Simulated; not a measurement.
ZnGa$_{2}$S$_{4}$ in space group I-4 (No. 82; Zn on 2d, Ga on 2a, Ga on 2c, S on 8g), PBE in a plane-wave PAW code, all energies at zero smearing, with the estimated change up to a 700 eV cutoff added, with one set of potentials and settings (totals compare only within such a set). Cell of 7 atoms (1 Zn, 2 Ga, 4 S): -14498.519 eV.

```json
[
 {"element": "Zn", "reference phase": "C2/m, 3 atoms in the cell", "E (eV/atom)": "-3319.0322"},
 {"element": "Ga", "reference phase": "Cmce, 4 atoms in the cell", "E (eV/atom)": "-3783.0259"},
 {"element": "S", "reference phase": "Fddd, 32 atoms in the cell", "E (eV/atom)": "-902.0602"}
]
```

Formation energy per atom, worked out: (-14498.519 − 1×(-3319.0322) − 2×(-3783.0259) − 4×(-902.0602))/7 = -0.742 eV/atom (-72 kJ per mol of atoms), at 0 K, without zero-point energy or fitted corrections.

The workflow started from a Materials Project entry (that database holds measured and hypothetical structures alike); the Crystallography Open Database copy checked does not list it. Its standing as an ambient phase is unchecked. Symmetry was held in the PBE relaxation; its stability against distortions is not shown here. The references are the lowest solids computed at this level, not always the standard phases.

Potentials: the earlier of the program's two PAW sets.
